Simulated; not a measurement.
# HfMg3 under strains and displacements

Theory: DFT PBE, scalar-relativistic, plane waves, PAW.

Settings: cutoff 420 eV, Γ-centred mesh 10×10×10 on the computed 4-atom cell, Gaussian smearing of 0.10 eV; no spin polarisation.

Reference cell:

```
Mg Hf
1.0
     4.43338    0.00000    0.00000
     0.00000    4.43338    0.00000
     0.00000    0.00000    4.43338
Mg Hf
3 1
Direct
  0.50000 0.50000 0.00000
  0.50000 0.00000 0.50000
  0.00000 0.50000 0.50000
  0.00000 0.00000 0.00000
```

Each variant moves atoms of this cell by the vectors given, if any (Å), and then applies a symmetric strain (tensor components, Cartesian axes). The reference cell isn't relaxed at this level. Energies are per atom at zero smearing, counted from the lowest variant. Pressure is positive in compression.

1. strain (xx yy zz yz xz xy, %) -2.76 -2.76 -2.76 0.00 0.00 0.00
2. strain (xx yy zz yz xz xy, %) 1.34 1.34 1.34 0.00 0.00 0.00
3. strain (xx yy zz yz xz xy, %) 3.16 3.16 3.16 0.00 0.00 0.00
4. strain (xx yy zz yz xz xy, %) 1.00 1.00 1.00 0.00 0.00 0.00

| variant | ΔE (meV/atom) | P (GPa) | space group |
| --- | --- | --- | --- |
| 1 | 26.4 | 5.65 | Pm-3m |
| 2 | 2.5 | -1.98 | Pm-3m |
| 3 | 27.2 | -4.28 | Pm-3m |
| 4 | 0.0 | -1.49 | Pm-3m |

Spin–orbit coupling is left out, which can shift energies with elements as heavy as these.

Cost: 4 timed runs behind this (PBE single point; inputs of 4 atoms) took 14 to 18 s of wall time each, on one thread (processor not recorded). Launch command: `dft run input.yaml --threads 1 --pin off --max-ram 1331MiB --backend cpu --events-out ev --progress --plain --runs-dir out`. The program was a development build.
